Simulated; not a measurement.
Li$_{2}$S:
```xyz
3
Lattice="0.0000 2.8452 2.8452 2.8452 0.0000 2.8452 2.8452 2.8452 0.0000" Properties=species:S:1:pos:R:3 pbc="T T T"
Li     1.4226     1.4226     1.4226
Li     4.2678     4.2678     4.2678
S      0.0000     0.0000     0.0000
```

Cartesian axes are those of the cell as given.

**Question.** Give the high-frequency dielectric tensor and the Born effective charge tensors of the independent atoms from DFPT, DFT-r²SCAN with PAW potentials.

**Answer.** 
ε∞:
```
3.63  0.00  0.00
0.00  3.63  0.00
0.00  0.00  3.63
```
Z* of atom 1 (Li), rows: field, columns: displacement, in e:
```
0.95  0.00  0.00
0.00  0.95  0.00
0.00  0.00  0.95
```
Z* of atom 3 (S), rows: field, columns: displacement, in e:
```
-1.90   0.00   0.00
 0.00  -1.90   0.00
 0.00   0.00  -1.90
```

Static charges for comparison (Bader): Li1 +0.88, S3 -1.76 e. Born charges measure polarisation by displacement and can exceed these by far.

Space group Fm-3m (anti-fluorite). The cell was relaxed with r²SCAN under the symmetry of its start.

Potentials: the later of the program's two PAW sets.
